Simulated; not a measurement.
BaCuSF:
```
CELL_PARAMETERS angstrom
      4.03497     0.00000     0.00000
      0.00000     4.03497     0.00000
      0.00000     0.00000     8.96159
ATOMIC_POSITIONS crystal
  Ba 0.00000 0.50000 0.81973
  Ba 0.50000 0.00000 0.18027
  Cu 0.50000 0.50000 0.50000
  Cu 0.00000 0.00000 0.50000
  S  0.00000 0.50000 0.35613
  S  0.50000 0.00000 0.64387
  F  0.50000 0.50000 0.00000
  F  0.00000 0.00000 0.00000
```

Relaxed with PBEsol. Special points in fractions of this cell's reciprocal vectors: Γ (0.000, 0.000, 0.000); X (0.000, 0.500, 0.000); M (0.500, 0.500, 0.000); Z (0.000, 0.000, 0.500); R (0.000, 0.500, 0.500); A (0.500, 0.500, 0.500).

### Question
List the band energies nearest the valence-band maximum at these points for PBEsol with spin–orbit coupling in a plane-wave PAW code.

### Answer
In eV from the valence-band maximum; about four levels below and three above (degenerate sets whole), none deeper than 8.9 eV; points with the same levels are listed once.

```json
[
 {"k": "Γ", "below": "-0.02 -0.02 0.00 0.00", "above": "1.47 1.47 1.92 1.92"},
 {"k": "X", "below": "-0.62 -0.62 -0.62 -0.62", "above": "2.29 2.29 2.29 2.29"},
 {"k": "M", "below": "-1.19 -1.19 -1.19 -1.19", "above": "3.14 3.14 3.14 3.14"},
 {"k": "Z", "below": "-0.02 -0.02 -0.01 -0.01", "above": "1.66 1.66 1.82 1.82"},
 {"k": "R", "below": "-0.61 -0.61 -0.61 -0.61", "above": "2.47 2.47 2.47 2.47"},
 {"k": "A", "below": "-1.19 -1.19 -1.19 -1.19", "above": "3.26 3.26 3.26 3.26"}
]
```

Space group P4/nmm. The first step of the workflow began from a Materials Project structure, measured or hypothetical; the Crystallography Open Database copy checked does not list it. Whether it is the stable phase at ambient conditions was not checked. The PBEsol relaxation kept the symmetry of its start; whether a distortion lowers the energy is not shown. The run is not spin-polarised. No Hubbard U is applied.

Potentials: the earlier of the program's two PAW sets. The files were generated under PBE; for other functionals the program regenerates the frozen cores, and for LDA and PBEsol the local potential too.
